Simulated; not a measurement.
Consider the following.

Starting cell, IrO2 (rutile):

```
IrO2
1.0
    4.52931     0.00000     0.00000
    0.00000     4.52931     0.00000
    0.00000     0.00000     3.17991
Ir O
2 4
Direct
  0.00000   0.00000   0.00000
  0.50000   0.50000   0.50000
  0.30844   0.30844   0.00000
  0.80844   0.19156   0.50000
  0.19156   0.80844   0.50000
  0.69156   0.69156   0.00000
```

In this cell atom 1 (Ir, nearest neighbour O at 1.976 Å; its periodic images, 3.2 Å or more away, move with it) is moved by s along Cartesian x, unit vector (1.000, 0.000, 0.000); all other atoms and the cell stay fixed.

The numbers are results of PBE (plane waves to 420 eV, PAW, scalar-relativistic), not measurements. k mesh 8×8×12 (Γ-centred), Fermi-Dirac smearing 0.05 eV. E stands for the smeared free energy. With partly filled bands, energies and forces of such displacements shift with the k mesh and the smearing. IrO2 is run without spin polarisation and with no Hubbard U. IrO2 was relaxed with its symmetry unable to fall. Spin-orbit coupling is left out, though Ir is heavy. The PAW data are the program's earlier set. ΔE is measured from the undisplaced structure.

The scan covers s from -0.400 to 0.400 Å in 11 points.

Problem. Is this a single well or a double well?

Solution. A single well with its minimum at or next to zero displacement.

Problem. Is the energy the same for equal positive and negative displacements?

Solution. Even: the same for both signs. With its periodic images moving along, the atom's site symmetry in this cell is mmm.

Problem. What is the force constant k = d²E/ds² of this move at s = 0?

Solution. 34.7 eV/Å².

(For displaced atoms, the force is minus the slope of the energy, and its curvature is a force constant, which sets phonon frequencies.)
